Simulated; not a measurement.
Input file for the program:

Input:
```yaml
crystal:
  lattice:
    - [0.0, 3.2661647788, 3.2661647788]
    - [3.2661647788, 0.0, 3.2661647788]
    - [3.2661647788, 3.2661647788, 0.0]
  atoms:
    - { symbol: Sm, position: [0.0, 0.0, 0.0], spin: 6.07 }
    - { symbol: Te, position: [0.5, 0.5, 0.5], spin: -0.11 }
kpoints:
  mp_grid: { grid: [11, 11, 11] }
hamiltonian:
  xc: r2scan
  pseudopotentials: { kind: paw }
magnetization: { spin_polarized: true }
scf:
  occupations: { method: gaussian, width: 0.05 }
checkpoint: { read: metal.run }
output: { write_density: true, elf: true, volumetric_format: npy }
basis: { fft_grid_basis: typed }
```

Output (shortened):

```
Pseudopotential: Sm, paw, valence charge 16
Pseudopotential: Te, paw, valence charge 16
Functional definition: r2SCAN
Crystal: 2 atoms, lattice volume = 69.686 Å³
Basis set: ecut = 500 eV, 1807 PW (Γ), exchange–correlation on 144×144×144 points (64 copies of the dense FFT grid, shifted against one another)
Bands: 24, of which v1, the nominal top of the filled ones, is band 16 counted from 1 (15 counted from 0)
Symmetry: 48 space group operations
Space group: Fm-3m (ITA 225), of the structure as read, at distance tolerance 4.1e-5 Å
k-points: 56 of 1331
Stability of the state it starts from, as read at its close in the collinear treatment (another_mixer)
Starting moments: Σ|m| = 6.18 μB on 2 of 2 sites; this step starts from the density that it was given
iter 1 solved again at ethr=3.61e-7 eV; its pass at ethr=3.10e-3 eV (dr2=1.15e-4 eV) is discarded
SCF iter   1: F=—  HF=-15256.944287 eV  |F-HF|=—  |Δ(HF+E_count)|=         —  Δρ=7.08e-7 (↑7.08e-7 ↓4.13e-7)  dr2=6.32e-10  dr2_τ=5.34e-11  dr2_m=4.02e-11  M=5.975 μB ∫|m|=6.117 μB  β_m=1.20  ethr=3.61e-7  ⟨swp⟩=3.4  Hψ=19491  notcnv=0
preconditioner: auto → Kerker (q_TF=auto, 2.396 Å⁻¹)
spin=Collinear: Kerker preconditioning applied to the charge; magnetization (m = ρ↑ − ρ↓) channel mixes plain (no charge-response kernel on spin).
SCF iter   2: F=—  HF=-15256.944286 eV  |F-HF|=—  |Δ(HF+E_count)|=   1.50e-6  Δρ=4.04e-7 (↑4.04e-7 ↓2.32e-7)  dr2=7.67e-11  dr2_τ=4.30e-11  dr2_m=4.70e-11  M=5.975 μB ∫|m|=6.117 μB  β_m=1.20  ethr=1.98e-12  ⟨swp⟩=6.8  Hψ=11771  notcnv=0  κ⁻¹=1.0e0(r=1)
SCF iter   3: F=-15256.944286 eV  HF=-15256.944286 eV  |F-HF|=0.00e0  |Δ(HF+E_count)|=  9.09e-11  Δρ=1.96e-7 (↑1.96e-7 ↓1.26e-7)  dr2=1.49e-11  dr2_τ=4.26e-12  dr2_m=1.17e-11  M=5.975 μB ∫|m|=6.117 μB  ethr=1.00e-12  ⟨swp⟩=1.0  Hψ=6514  notcnv=0
SCF 1 converged in 3 iterations: F = -15256.944286 eV  dr2 = 1.49e-11
Crystal: 2 atoms, lattice volume = 69.686 Å³
Symmetry: 8 space group operations
k-points: 186 of 1331
iter 1 solved again at ethr=1.00e-12 eV; its pass at ethr=3.13e-6 eV (dr2=1.49e-11 eV) is discarded
SCF iter   1: F=—  HF=-15256.944286 eV  |F-HF|=—  |Δ(HF+E_count)|=         —  Δρ=1.97e-7 (↑1.97e-7 ↓1.25e-7)  dr2=1.49e-11  dr2_τ=4.33e-12  dr2_m=1.17e-11  M=5.975 μB ∫|m|=6.117 μB  ethr=1.00e-12  ⟨swp⟩=1.0  Hψ=53407  notcnv=0
preconditioner: auto → Kerker (q_TF=auto, 2.396 Å⁻¹)
spin=Collinear: Kerker preconditioning applied to the charge; magnetization (m = ρ↑ − ρ↓) channel mixes plain (no charge-response kernel on spin).
SCF iter   2: F=—  HF=-15256.944283 eV  |F-HF|=—  |Δ(HF+E_count)|=   2.48e-6  Δρ=1.18e-5 (↑1.14e-5 ↓1.18e-5)  dr2=9.53e-8  dr2_τ=2.78e-9  dr2_m=3.03e-8  M=5.975 μB ∫|m|=6.117 μB  ethr=3.13e-10  ⟨swp⟩=3.0  Hψ=44160  notcnv=0
SCF iter   3: F=-15256.944286 eV  HF=-15256.944286 eV  |F-HF|=1.33e-9  |Δ(HF+E_count)|=   2.41e-6  Δρ=1.22e-6 (↑1.22e-6 ↓9.85e-7)  dr2=4.09e-10  dr2_τ=2.02e-11  dr2_m=5.87e-10  M=5.975 μB ∫|m|=6.117 μB  ethr=3.13e-10  ⟨swp⟩=1.8  Hψ=21056  notcnv=0
an SCF along what the orbitals of the run's state read of its open shells (or to have them read …
Stability not checked (another_mixer)
SCF converged after 3 iterations
Magnetization: 5.9753 μB (18.9877 up, 13.0123 down)
Absolute magnetization: 6.1177 μB (∫|ρ↑−ρ↓|, with the PAW one-centre terms)
Spin contamination: 0.0141 ħ² per cell (⟨S²⟩ above its minimum at these occupations)
Per-site moments (μB) at R_I (Å): [(5.82801666926032, 1.347292971255), (-0.06725777872391893, 1.347292971255)]
Free energy (F): -15256.944286 eV
Harris-Foulkes:  -15256.944286 eV  (|F-HF|=0.00e0)
Internal energy: -15256.942637 eV  (E = F + TS)
E sigma→0 (E₀):  -15256.943462 eV
Entropy (-TS):   -0.001648 eV (-0.824 meV/atom)
Fermi energy:    10.490119 eV
--- Per-component energies (eV) ---
  E_band       = -292.161692
  E_kinetic    = 511.124287
  E_local      = -2904.744617  (includes V_loc(G=0)·N_el)
  E_nonlocal   = 100.810756
  E_hartree    = 1459.883857
  E_xc         = -282.277220
  E_vxc        = -321.817982  (∫ρ·V_xc dr)
  E_paw        = -10939.970272  (= ΣΔE_a)
  E_vpaw       = -615.917879  (= ΣTr[D̂ρ^β])
  E_aug_tail   = -0.000040  (compensation charges beyond the density's cutoff)
  E_vtau       = 18.616249  (kinetic-family band-sum trace: ∫τ·v_τ [+ j·A + Jᵃ·Aᵃ] dr)
  E_ewald      = -3202.274420
  E_core_change = 0.505034  (= ΣΔE_core)
  E_smearing   = -0.001648  (= −TS)
  E_closure    = 0.000000  (closes the sum)
  Σ components = -15256.944286   (vs F -15256.944286, Δ=0.00e0)
  [band-id]    e_kinetic+e_local+e_nonlocal+2·e_hartree+e_vxc+e_vpaw+e_augmentation_tail+e_vtau = -292.161515   (vs E_band -292.161692, Δ=1.78e-4)
--- Band table (eV; the first three rows and the last of 112) ---
  k-point 0 ↑: bands = ["-31.3377", "-27.5087", "-27.5087", "-27.4913", "-27.4913", "-27.4913", "-10.3314", "-10.3314", "-10.3314", "-2.0309", "8.2268", "8.2268", "8.2268", "9.4797", "9.4797", "9.4797", "10.6825", "10.6825", "10.6825", "11.1949", "11.3127", …
  k-point 1 ↑: bands = ["-31.3374", "-27.5087", "-27.5087", "-27.4913", "-27.4913", "-27.4913", "-10.3437", "-10.3318", "-10.3318", "-1.9728", "7.8618", "8.0853", "8.0853", "9.4714", "9.4714", "9.4800", "10.5204", "10.5654", "10.5654", "11.1546", "11.4551", …
  k-point 2 ↑: bands = ["-31.3364", "-27.5087", "-27.5087", "-27.4912", "-27.4912", "-27.4912", "-10.3765", "-10.3327", "-10.3327", "-1.8119", "7.0809", "7.7580", "7.7580", "9.4520", "9.4520", "9.4808", "10.3677", "10.4337", "10.4337", "11.1531", "11.7001", …
  k-point 55 ↓: bands = ["-28.1913", "-27.5227", "-27.5143", "-27.5065", "-27.5063", "-27.5058", "-8.1510", "-8.1473", "-8.1015", "-1.3802", "6.6803", "6.8957", "7.1035", "12.3369", "12.9772", "14.0008", "14.4607", "14.9194", "15.1444", "15.3377", "15.4256", …
```

Cost: around 6 core-minutes (rough) on shared cores.

The workflow started from an entry of the Crystallography Open Database (COD). Its standing as an ambient phase is unchecked. Symmetry was held in the r²SCAN relaxation; its stability against distortions is not shown here. The final state is ferromagnetic, the only order run, not a proven ground state. The cell computed holds one magnetic atom, so no antiferromagnetic order was within reach. Caveat: open 4f shells can settle in a state that is not the lowest. A further SCF along the open shells, with symmetry lowered to 8 operations, reached no lower state, which is no proof of a minimum. No Hubbard U is applied. Spin–orbit coupling is left out, so the moment is that of the spins alone. The free Sm²⁺ ion (4f⁶) has a non-magnetic J = 0 ground state, and real SmTe is a semiconductor at ambient pressure, not the ferromagnetic metal found here.

Potentials: the later of the program's two PAW sets.

The program is a plane-wave DFT code.
